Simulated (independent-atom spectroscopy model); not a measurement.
## X-ray reflectivity of WS₂ / Si

Calculated: specular X-ray reflectivity by Parratt recursion with Névot-Croce roughness and Henke factors; no beam divergence or background; θ is the grazing angle of incidence, not 2θ. Photon energy 17479.3 eV; layers from the top.

```
layer  density (g/cm³)  thickness (nm)  roughness of its top (nm)
  WS₂             6.59            2.33                       0.78
   Si             2.33       substrate                       0.78
```

| θ (°) | log₁₀ R |
| --- | --- |
| 0.1 | -0.07 |
| 0.15 | -1.12 |
| 0.2 | -1.53 |
| 0.25 | -1.86 |
| 0.3 | -2.15 |
| 0.35 | -2.44 |
| 0.4 | -2.73 |
| 0.45 | -3.03 |
| 0.5 | -3.35 |
| 0.55 | -3.69 |
| 0.6 | -4.06 |
| 0.65 | -4.46 |
| 0.7 | -4.90 |
| 0.75 | -5.40 |
| 0.8 | -5.96 |
| 0.85 | -6.56 |
| 0.9 | -7.00 |
| 0.95 | -7.12 |
| 1 | -7.18 |
| 1.05 | -7.29 |
| 1.1 | -7.48 |
| 1.15 | -7.71 |
| 1.2 | -8.00 |
| 1.25 | -8.33 |
| 1.3 | -8.69 |

The reflectivity stays below one half from 0.15° on. Away from its ends the grid shows no minima deeper than 0.02 in log₁₀ R, and log₁₀ R is -8.7 at 1.3°.
